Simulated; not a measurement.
Is this Zn4S3O stable against decomposition?

These are results of DFT PBE, scalar-relativistic, plane waves, PAW, not measurements. Settings: cutoff 420 eV, Γ-centred meshes spaced at most about 0.3 Å⁻¹, and about 0.25 Å⁻¹ or finer for metals (2π included), Gaussian smearing. No spin polarisation.

The zero of energy is the elements' standard structures at the same level (O₂ as a molecule); no fitted shifts are applied.

Temperature and zero-point effects are left out. The reference form of S is held partly by dispersion forces, which this level lacks.

The competitors are the elements and 12 reference phases of this chemical system (from databases or known types, among them S3O4, S8O, SO2, SO3, SO4, Zn3S2O9, Zn5O12, ZnO), relaxed at the same level; other known phases may be missing.

The candidate was reached from: S and O ordered on rock salt sites.

Space group I4/mmm (No. 139). a = 4.901 Å, b = 4.901 Å, c = 10.064 Å, α = 90.00°, β = 90.00°, γ = 90.00°
```csv
atom,site,symmetry,x,y,z
Zn,4c,mmm.,0.0000,0.5000,0.0000
Zn,4e,4mm,0.0000,0.0000,0.2034
S,4d,-4m2,0.5000,0.0000,0.2500
S,2b,4/mmm,0.5000,0.5000,0.0000
O,2a,4/mmm,0.0000,0.0000,0.0000
```

Task: Into what would it decompose?

Result: Its formation energy is -0.626 eV/atom. The lowest competing mixture at this composition is this:

```csv
phase,space group,source,share of atoms,ΔE_f (eV/atom)
ZnO,P6_3mc (No. 186),Materials Project,0.2500,-1.424
ZnS,F-43m (No. 216),COD,0.7500,-0.822
```

The mixture lies at -0.972 eV/atom, and the candidate lies 0.35 eV/atom above it. The candidate matches no cell in the subsets of the Crystallography Open Database and the Materials Project at hand. The margin is far too high for a likely synthesis.
